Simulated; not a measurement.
FeS$_{2}$:
```xyz
3
Lattice="1.5768 0.9104 6.7115 -1.5768 0.9104 6.7115 0.0000 -1.8207 6.7115" Properties=species:S:1:pos:R:3 pbc="T T T"
Fe     0.0000     0.0000    20.1343
S      0.0000     0.0000    14.7836
S      0.0000     0.0000    12.0616
```
Starting moments (μB, in the order of the atoms Fe S S): 1.5 0.0 0.0.

Relaxed with PBE. Special points in fractions of this cell's reciprocal vectors: Γ (0.000, 0.000, 0.000); T (0.500, 0.500, 0.500); H2 (0.821, 0.179, 0.500); H0 (0.500, -0.179, 0.179); L (0.500, 0.000, 0.000); S0 (0.339, -0.339, 0.000); S2 (0.661, 0.000, 0.339); F (0.500, 0.000, 0.500).

Q: List the band energies nearest the Fermi level at these points for DFT-PBE with PAW potentials.

A: In eV from the Fermi level; about four levels below and three above (degenerate sets whole), none deeper than 8.9 eV; points with the same levels are listed once.

| k | below | above |
|---|---|---|
| Γ ↑ | -3.06 -3.06 -1.89 -1.29 | 1.15 1.15 1.22 1.22 |
| T ↑ | -3.06 -3.06 -2.30 -1.61 | 1.14 1.14 1.23 1.23 |
| H2 ↑ | -2.66 -2.42 -1.84 -0.66 | 0.26 1.60 5.16 |
| L ↑ | -2.34 -2.31 -1.40 -1.28 | 1.50 1.52 4.22 |
| S0 ↑ | -2.67 -2.41 -1.85 -0.66 | 0.26 1.61 5.14 |
| F ↑ | -2.42 -2.30 -1.38 -1.30 | 1.33 1.55 4.68 |
| Γ ↓ | -2.28 -2.28 -1.34 -0.74 | 1.53 1.53 1.87 1.87 |
| T ↓ | -2.35 -2.27 -2.27 -0.46 | 1.54 1.54 1.86 1.86 |
| H2 ↓ | -4.03 -2.12 -0.84 -0.45 | 0.91 1.07 2.14 |
| L ↓ | -3.49 -2.33 -1.88 -1.33 | 0.12 0.17 2.04 |
| S0 ↓ | -4.04 -2.12 -0.83 -0.47 | 0.91 1.07 2.15 |
| F ↓ | -3.48 -2.35 -2.03 -1.31 | 0.12 0.18 1.88 |

Space group R3m. A made-up cell: these elements were put on the sites of a structure type; neither database checked (COD, Materials Project) lists it. It is not the phase usual at ambient conditions (space group No. 205). Symmetry was held in the PBE relaxation; whether a distortion lowers the energy is not shown. Magnetic state: ferromagnetic, chosen from 4 collinear starts compared on coarse meshes (ties went to the first, and starts can fall back to one state), not a proven ground state. No Hubbard U is applied. A crystal of weakly bound layers computed without a dispersion correction: the cell and the soft elastic constants depend strongly on that. The compound may be a true metal, but semilocal functionals without U, or a wrong spin order, can also close a gap.

Potentials: the later of the program's two PAW sets.
